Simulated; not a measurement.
Hg (diamond, Fd-3m), a = 6.7367 Å, b = 6.7367 Å, c = 6.7367 Å, α = 90.00°, β = 90.00°, γ = 90.00°; the cell used has 2 atoms.

A property workflow with plane-wave PAW r²SCAN, all on one shared machine, so costs are rough. They are CPU times relative to one bare SCF run on the 11×11×11 mesh, and much of their spread comes from the meshes listed.

```csv
step,"k-mesh, cutoff",relative cost
first relaxation (coarse mesh),"8×8×8, 500 eV",10
final relaxation,"11×11×11, 500 eV",[?]
"SCF, bands and DOS","11×11×11 (DOS: 16×16×16), 500 eV",[?]
SCF and bands with spin–orbit coupling,"8×8×8, 500 eV",10
elastic tensor (finite strains),"18×18×18, 500 eV",100
Bader charges,"11×11×11, 500 eV",[?]
six volumes for the equation of state,"11×11×11, 500 eV",6
```

Estimate the withheld costs.


- Bader charges, relative cost: 3
- final relaxation, relative cost: 8
- SCF, bands and DOS, relative cost: 5

The first relaxation (coarser mesh, looser tolerances) ended -1.59 % from the final volume.

The start of the workflow was typed in or built on a structure type; neither database checked (COD, Materials Project) lists it. It is not the usual solid phase (space group No. 166). Symmetry was held in the r²SCAN relaxation. At this level the phase is mechanically unstable. The substance is a gas or liquid at ambient conditions. As this level gives no gap, shear constants depend on the k-mesh and smearing (Fermi–Dirac, 0.1 eV here). Scalar-relativistic: spin–orbit coupling is off unless named, which matters more the heavier the elements.

Potentials: the later of the program's two PAW sets.
